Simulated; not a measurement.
## Magnetic orders of SrNiO3

Method: DFT PBE, scalar-relativistic, plane waves, PAW.

```
Sr Ni O
1.0
     2.71980   -2.73046    0.00000
     2.71980    2.73046    0.00000
    -0.00075    0.00000    3.83933
Sr Ni O
1 1 3
Direct
  0.49812 0.50188 0.00000
  0.00868 0.99132 0.50000
  0.99695 0.50709 0.48123
  0.49291 0.00305 0.51877
  0.98451 0.01549 0.00000
```

| Quantity | Value |
| --- | --- |
| plane-wave cutoff | 420 eV |
| Γ-centred k-mesh | 10×10×10 |
| occupation rule | Gaussian smearing, 0.1 eV |
| list of starting moments (μB, in atom order) | 0 2 1 1 1 |
| check for lower electronic states after the SCF | off |

All runs keep this geometry, which isn't relaxed for the lowest state (largest force there 0.173 eV/Å, pressure -0.7 GPa) and needn't be a stable compound; relaxing each order can shift differences of a few meV. Signs run over the atoms with starting moments. The large starts are 0 3.5 2.5 2.5 2.5 μB. No Hubbard U is used, and semilocal functionals often make open-shell oxides metallic. Site moments are spin moments in atom-centred spheres that scale with the neighbour distance. The states are those that the runs reached from these starts; a lower one can exist.

| start | ends | energy above lowest (meV/atom) | site moments (μB) | gap on mesh (eV) | P (GPa) |
| --- | --- | --- | --- | --- | --- |
| no spin | non-magnetic | 3.89 | none over 0.05 | metal | -0.9 |
| ferromagnetic | ferromagnetic | 0.00 | Ni +0.26, O +0.13 (×3) | metal | -0.7 |
| large parallel starting moments | ferromagnetic | 0.00 | Ni +0.26, O +0.13 (×3) | metal | -0.7 |
| ferrimagnetic in the cell, signs +--+ | ferromagnetic | 0.00 | Ni +0.26, O +0.13 (×3) | metal | -0.7 |


Cost: 4 runs of about 20 core-minutes in all, on Arm Neoverse V2 (shared hosts).